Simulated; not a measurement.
TiPbO3 (P4mm), relaxed with PBE (plane waves, PAW): a = b = 3.839 Å, c = 4.783 Å, α = β = γ = 90.00°.

| Quantity | Value |
|---|---|
| gap (eV) | 1.98 |
| ΔH_f (eV/atom) | -2.30 |

### Question
The same phase is relaxed and computed with PBEsol in the same code. What are the cell and these values now?

### Answer
a = 3.8588 Å, b = 3.8588 Å, c = 4.2696 Å, α = 90.00°, β = 90.00°, γ = 90.00°.

- gap (eV) = 1.71
- ΔH_f (eV/atom) = -2.34

Relaxed far from the usual cell of the phase: TiPbO3, P4mm (Ti on 1b, Pb on 1a, O on 2c, O on 1b) with PBE. All cells were relaxed under the symmetry of their starts (and spin orders); stability against distortions was not tested throughout. Named crystals with no word on spin ran without spin polarisation. Scalar-relativistic: spin–orbit coupling is off unless named, which matters more the heavier the elements.

Potentials: the earlier of the program's two PAW sets. The files were generated under PBE; for other functionals the program regenerates the frozen cores, and for LDA and PBEsol the local potential too.

The program is a plane-wave DFT code.

Formation energies count from the lowest solids of the elements computed at the same level, not from gases.
